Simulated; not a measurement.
In r²SCAN in a plane-wave PAW code, Ni$_{3}$Ge in the Cu3Au type structure (Pm-3m) relaxes to a = 3.534 Å. Ni has 12 nearest neighbours from 2.50 Å (cuboctahedral); Ge has 12 nearest neighbours from 2.50 Å (cuboctahedral). Its formation energy from the elements is -0.24 eV/atom, with no fitted shifts.

Electronic character: metallic (no gap).

The workflow started from a Materials Project entry (that database holds measured and hypothetical structures alike); the Crystallography Open Database copy checked does not list it. Whether it is the stable phase at ambient conditions was not checked. The cell was relaxed with r²SCAN under the symmetry of its start; its stability against distortions is not shown here. No spin polarisation was allowed. The references are the lowest solids computed at this level, not always the standard phases. Spin–orbit coupling is left out wherever it is not named.

Potentials: the earlier of the program's two PAW sets. The files were generated under PBE; for other functionals the program regenerates the frozen cores, and for LDA and PBEsol the local potential too.
